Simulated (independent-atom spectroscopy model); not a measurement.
Electron backscattering and penetration of HoAlNi₄

Material: HoAlNi₄, density 8.645 g/cm³ (from a DFT-relaxed cell). Monte Carlo simulation with 6000 electron tracks, free-atom Dirac elastic cross sections and the Joy-Luo stopping power; no straggling, secondaries or channelling.

Beam tilt 60° from the normal.

| beam (keV) | backscatter coefficient | mean exit energy / beam energy | depth holding 99 % of tracks (nm) | median deposition depth (nm) | radius holding 90 % of exits (nm) |
| --- | --- | --- | --- | --- | --- |
| 2 | 0.49 | 0.74 | 27 | 6.2 | 17 |
| 25 | 0.54 | 0.80 | 1400 | 360 | 830 |
| 30 | 0.54 | 0.80 | 1900 | 500 | 1100 |

Run: 1.1 s of CPU time on 1 thread of Intel(R) Xeon(R) Processor @ 2.60GHz (shared host), peak memory 0.87 GiB.
